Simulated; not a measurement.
Infrared lines of transverse zone-centre modes from DFT-r²SCAN with PAW potentials:

```tsv
ω (cm⁻¹)	relative intensity
241	46
284	17
460	89
598	100
```

Pick the material that matches.
A) HfO2, P4_2/nmc (Hf on 2a, O on 4d)
B) SnO2, rutile
C) AlRu, CsCl type
D) GaP, zinc blende

B, SnO2, rutile

Space group P4_2/mnm (rutile). The cell was relaxed with r²SCAN under the symmetry of its start; of distortions, only those at the zone centre were tested. Scalar-relativistic: spin–orbit coupling is off unless named, which matters more the heavier the elements.

Potentials: the later of the program's two PAW sets.
